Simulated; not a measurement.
Au:
```yaml
crystal:
  lattice:
    - [0.00000, 2.04082, 2.04082]
    - [2.04082, 0.00000, 2.04082]
    - [2.04082, 2.04082, 0.00000]
  atoms:
    - { symbol: Au, position: [0.00000, 0.00000, 0.00000] }
```

Relaxed with PBEsol. Special points in fractions of this cell's reciprocal vectors: Γ (0.000, 0.000, 0.000); X (0.500, 0.000, 0.500); U (0.625, 0.250, 0.625); K (0.375, 0.375, 0.750); L (0.500, 0.500, 0.500); W (0.500, 0.250, 0.750).

Problem. List the band energies nearest the Fermi level at these points for the unnamed program at the PBEsol level (PAW).

Solution. In eV from the Fermi level; about four levels below and at most the lowest one above (degenerate sets whole), none deeper than 8.9 eV; … stands for higher levels left out; points with the same levels are listed once.

```tsv
k	below	above
Γ	-4.82 -4.82 -4.82 -3.28 -3.28	…
X	-6.91 -2.11 -1.74 -1.74	0.81 …
U	-5.99 -3.97 -2.99 -2.20	3.68 …
L	-4.86 -4.86 -2.07 -2.07 -1.18	…
W	-5.30 -5.30 -3.44 -1.74	4.57 …
```

Space group Fm-3m (fcc (Cu type)). Symmetry was held in the PBEsol relaxation. Spin–orbit coupling is left out wherever it is not named.

Potentials: the earlier of the program's two PAW sets. The files were generated under PBE; for other functionals the program regenerates the frozen cores, and for LDA and PBEsol the local potential too.
